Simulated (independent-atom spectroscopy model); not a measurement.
## Angle-resolved photoemission from 0.88 nm Cu on Si

Simulated: angle-resolved photoelectron peak ratio of a uniform film on a substrate, with effective attenuation lengths from TPP-2M inelastic mean free paths (nominal band gaps) corrected for elastic scattering by the single-scattering albedo, Dirac-Hartree-Slater cross sections, magic-angle geometry in the dipole approximation. Angles are from the surface normal. Film Cu (8.54 g/cm³) on Si (2.33 g/cm³), photon energy 9251.7 eV, peaks Cu 1s (film) and Si 1s (substrate).

Attenuation lengths: 0.462 nm for the film peak in the film, 7.28 nm for the substrate peak in the film and 12.1 nm in the substrate.

The ratio is R = R∞·[1 − exp(−d/(L_f cos θ))]/exp(−d/(L_s cos θ)), with L_f and L_s the first two lengths and R∞ = 0.8324 the ratio of the bulk signals, which holds the third.

| emission angle (°) | film/substrate ratio |
| --- | --- |
| 0 | 0.800 |
| 10 | 0.805 |
| 20 | 0.822 |
| 30 | 0.851 |
| 40 | 0.894 |
| 45 | 0.921 |
| 50 | 0.953 |
| 55 | 0.990 |
